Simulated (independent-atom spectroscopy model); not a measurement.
Calculated: specular X-ray reflectivity by Parratt recursion with Névot-Croce roughness and Henke factors; no beam divergence or background; θ is the grazing angle of incidence, not 2θ. Photon energy 6930.3 eV (λ = 1.7890 Å).

Problem. A film of Pd lies on Si (density 2.33 g/cm³, roughness 0.75 nm). What thickness, density and surface roughness give this curve?

| θ (°) | log₁₀ R |
| --- | --- |
| 0.1 | -0.02 |
| 0.15 | -0.03 |
| 0.2 | -0.04 |
| 0.25 | -0.06 |
| 0.3 | -0.08 |
| 0.35 | -0.11 |
| 0.4 | -0.15 |
| 0.45 | -0.21 |
| 0.5 | -0.30 |
| 0.55 | -0.43 |
| 0.6 | -0.62 |
| 0.65 | -0.89 |
| 0.7 | -1.26 |
| 0.75 | -1.76 |
| 0.8 | -2.29 |
| 0.85 | -2.29 |
| 0.9 | -2.06 |
| 0.95 | -1.94 |
| 1 | -1.92 |
| 1.05 | -1.97 |
| 1.1 | -2.08 |
| 1.15 | -2.25 |
| 1.2 | -2.47 |
| 1.25 | -2.75 |
| 1.3 | -3.02 |
| 1.35 | -3.16 |
| 1.4 | -3.11 |
| 1.45 | -3.00 |
| 1.5 | -2.93 |
| 1.55 | -2.90 |
| 1.6 | -2.92 |
| 1.65 | -2.98 |
| 1.7 | -3.08 |
| 1.75 | -3.21 |
| 1.8 | -3.36 |
| 1.85 | -3.50 |
| 1.9 | -3.60 |
| 1.95 | -3.64 |
| 2 | -3.64 |
| 2.05 | -3.62 |
| 2.1 | -3.60 |
| 2.15 | -3.61 |
| 2.2 | -3.64 |
| 2.25 | -3.69 |
| 2.3 | -3.75 |
| 2.35 | -3.83 |
| 2.4 | -3.90 |
| 2.45 | -3.97 |
| 2.5 | -4.02 |
| 2.55 | -4.06 |

Solution. The curve was made with thickness 8.3 nm, density 11.29 g/cm³ and roughness 0.15 nm. In a fit the fringe spacing fixes the thickness, the fringe contrast, and the critical angle where the film's is the higher one, the density, and the decay at high angle the roughness. Three successive clear minima on this grid, from 0.8° to 1.95°, give λ/(2Δsin θ) ≈ 8.9 nm without a refraction correction.
